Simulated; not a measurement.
TlCl:
Space group Pm-3m (No. 221); a = b = c = 3.8304 Å, α = β = γ = 90.00°

| atom | site | symmetry | x | y | z |
|---|---|---|---|---|---|
| Tl | 1a | m-3m | 0.0000 | 0.0000 | 0.0000 |
| Cl | 1b | m-3m | 0.5000 | 0.5000 | 0.5000 |

This is the r²SCAN+D4-relaxed structure.

Problem. All from plane-wave PAW r²SCAN+D4, unless another level is named. Estimate the vibrational entropy at 300 K.

Solution. 57.2 J/(K·mol of atoms).

Problem. What about the zero-point energy?

Solution. 13.2 meV/atom.

Problem. What about the highest zone-centre frequency (without LO–TO term)?

Solution. 50 cm⁻¹.

Symmetry was held in the r²SCAN+D4 relaxation; phonons on a q-mesh show no instability. Spin–orbit coupling is left out wherever it is not named.

Potentials: the later of the program's two PAW sets.
